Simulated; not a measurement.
MgZnS2 in space group P-4m2 (No. 115; Mg on 1c, Zn on 1a, S on 2g) at seven volumes, LDA (plane waves, PAW), shape and atoms relaxed at each. One row is withheld.

```csv
V (Å³/atom),P (GPa),gap on the k-mesh (eV)
18.360,8.36,2.99
18.965,?,?
19.571,2.36,2.71
20.176,0.00,2.58
20.781,-2.02,2.45
21.387,-3.74,2.33
21.992,-5.21,2.21
```

Question: Fit the shown pressures and predict the withheld one.

Answer: P = (3/2)B₀(x^(7/2) − x^(5/2))[1 + (3/4)(B′ − 4)(x − 1)] with x = (V₀/V)^(2/3). Least squares on the six rows gives V₀ = 20.176 Å³/atom, B₀ = 72.6 GPa, B′ = 4.24. At V = 18.965, x = 1.0421 and P = 5.12 GPa. The run itself gave 5.12 GPa.

Question: Do the same for the gap.

Answer: A parabola in y = ln(V/V₀) gives E_g = 2.58 + (-4.3)y + (0)y² eV; at y = -0.0619 that is 2.85 eV. The run gave 2.85 eV.

The first step of the workflow began from a Materials Project structure, measured or hypothetical; the Crystallography Open Database copy checked does not list it. With Mg and Zn taken as one species the cell has the higher symmetry F-43m, so it may be an ordered model of a mixed-site phase. Its standing as an ambient phase is unchecked. Symmetry was held in the LDA relaxation; phonons on a q-mesh show no instability.

Potentials: the later of the program's two PAW sets.
